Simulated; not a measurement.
# How far is this Tl₂F from the hull?

These are results of DFT PBE, scalar-relativistic, plane waves, PAW, not measurements. All cells share a 420 eV cutoff and Γ-centred k meshes spaced at most about 0.3 Å⁻¹ (about 0.25 or finer for metals, 2π included). No spin polarisation.

Formation energies are uncorrected and refer to the elements' standard structures at the same level (F₂ as a molecule).

All energies are static (0 K, no zero-point motion). Weakly bound directions are ill-defined at this level, which has no dispersion term (TlF Pbcm). Spin–orbit coupling, which can matter for Tl, is left out. In Tl2F P6/mmm an odd number of electrons in the primitive cell allows no gap without spin; a larger cell or a magnetic state could open one.

The competitors are the elements and 4 reference phases of this chemical system (from databases or known types: Tl2F3, Tl3F, TlF, TlF3), relaxed at the same level; other known phases may be missing.

The candidate was reached from: random cell.

```cif
data_structure
_symmetry_space_group_name_H-M 'P6/mmm'
_symmetry_Int_Tables_number 191
_cell_length_a 3.5795
_cell_length_b 3.5795
_cell_length_c 8.0268
_cell_angle_alpha 90.000
_cell_angle_beta 90.000
_cell_angle_gamma 120.000
_cell_volume 89.07
loop_
_atom_site_label
_atom_site_type_symbol
_atom_site_symmetry_multiplicity
_atom_site_Wyckoff_symbol
_atom_site_fract_x
_atom_site_fract_y
_atom_site_fract_z
_atom_site_occupancy
Tl1 Tl 2 e 0.00000 0.00000 0.28576 1
F1 F 1 a 0.00000 0.00000 0.00000 1
```

Question: Is it stable, and against what?

Answer: Not stable. Its formation energy is -0.923 eV/atom. The lowest competing mixture at this composition is this:

| phase | space group | source | share of atoms | ΔE_f (eV/atom) |
| --- | --- | --- | --- | --- |
| Tl | - | element | 0.3333 | -0.0058 |
| TlF | Pbcm (No. 57) | Materials Project | 0.6667 | -1.731 |

The lowest database cell of Tl (-0.0058) lies slightly below the reference, hence the non-zero entry.

The mixture lies at -1.156 eV/atom, and the candidate lies 0.23 eV/atom above it. The candidate matches no cell in the subsets of the Crystallography Open Database and the Materials Project at hand. The margin is far too high for a likely synthesis.
